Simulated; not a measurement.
Consider the following.

ZnCu2GeS4:
```
CELL_PARAMETERS angstrom
     -2.62760     2.62760     5.26417
      2.62760    -2.62760     5.26417
      2.62760     2.62760    -5.26417
ATOMIC_POSITIONS crystal
  Zn 0.00000 0.00000 0.00000
  Cu 0.25000 0.75000 0.50000
  Cu 0.75000 0.25000 0.50000
  Ge 0.50000 0.50000 0.00000
  S  0.87283 0.87283 0.48808
  S  0.12717 0.61525 0.00000
  S  0.38475 0.38475 0.51192
  S  0.61525 0.12717 0.00000
```

This is the PBEsol-relaxed structure. Cartesian axes are those of the cell as given.

Q: All from DFT-PBEsol with PAW potentials, unless another level is named. Give the Poisson's ratio.

A: 0.32.

Q: Predict the elastic constants (relaxed ions, GPa).

A: C11 = 115, C12 = 71.5, C13 = 71.2, C33 = 116, C44 = 50.3, C66 = 49.9.

Space group I-42m. The workflow started from a Materials Project entry (that database holds measured and hypothetical structures alike); the Crystallography Open Database copy checked does not list it. Its standing as an ambient phase is unchecked. The cell was relaxed with PBEsol under the symmetry of its start; whether a distortion lowers the energy is not shown. No spin polarisation was allowed.

Potentials: the later of the program's two PAW sets.
